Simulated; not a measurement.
An input:

Input:
```yaml
crystal:
  lattice:
    - [0.0, 2.0522349081, 2.0522349081]
    - [2.0522349081, 0.0, 2.0522349081]
    - [2.0522349081, 2.0522349081, 0.0]
  atoms:
    - { symbol: Ag, position: [0.0, 0.0, 0.0] }
kpoints:
  mp_grid: { grid: [17, 17, 17] }
  band_path:
    path:
      - [[0.0, 0.0, 0.0], [0.5, 0.0, 0.5], [0.625, 0.25, 0.625]]  # Γ-X-U
      - [[0.375, 0.375, 0.75], [0.0, 0.0, 0.0], [0.5, 0.5, 0.5], [0.5, 0.25, 0.75], [0.5, 0.0, 0.5]]  # K-Γ-L-W-X
    npoints: 18
hamiltonian:
  xc: r2scan
  pseudopotentials: { kind: paw }
scf:
  n_extra_bands: 8
  convergence: { dr2_threshold: 0.0000000001 }
  occupations: { method: gaussian, width: 0.1 }
checkpoint: { write: metal.run }
output:
  forces: true
  stress: true
  eigenvalues: true
  cutoff_correction: 700 eV
  dos:
    e_range: [-15.0, 12.0]
    de: 0.05
    nscf_kmesh: { grid: [26, 26, 26] }
    projected: { site_lists: { cell: [Ag] } }
```

How many symmetry operations and irreducible k-points will the run report?

48 operations, 165 of 4913 k-points.

With a cutoff of 500 eV, how many plane waves at Γ?

459.

It took about 17 core-seconds (a rough figure) on shared server cores.

Space group Fm-3m (fcc (Cu type)). Symmetry was held in the r²SCAN relaxation. No spin polarisation was allowed.

Potentials: the later of the program's two PAW sets.

The program is a plane-wave DFT code.
